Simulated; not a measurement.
Consider the following.

SmTe:
```yaml
crystal:
  lattice:
    - [0.00000, 3.26616, 3.26616]
    - [3.26616, 0.00000, 3.26616]
    - [3.26616, 3.26616, 0.00000]
  atoms:
    - { symbol: Sm, position: [0.00000, 0.00000, 0.00000], spin: 6.1 }
    - { symbol: Te, position: [0.50000, 0.50000, 0.50000], spin: -0.1 }
```

This is the r²SCAN-relaxed structure.

Problem. All from DFT-r²SCAN with PAW potentials, unless another level is named. Give the electronic character.

Solution. metallic (no gap).

Problem. And the density of states at the Fermi level?

Solution. 0.66 states/eV per atom (mean over ±0.08 eV).

Space group Fm-3m (rock salt). The workflow started from an entry of the Crystallography Open Database (COD). Whether it is the stable phase at ambient conditions was not checked. Symmetry was held in the r²SCAN relaxation; its stability against distortions is not shown here. Spin order of the final state: ferromagnetic, the only order run, not a proven ground state. The cell computed holds one magnetic atom, so no antiferromagnetic order was within reach. Caveat: open 4f shells can settle in a state that is not the lowest. Other orbital occupations within this spin state were not tried. No Hubbard U is applied. Spin–orbit coupling is left out wherever it is not named.

Potentials: the later of the program's two PAW sets.
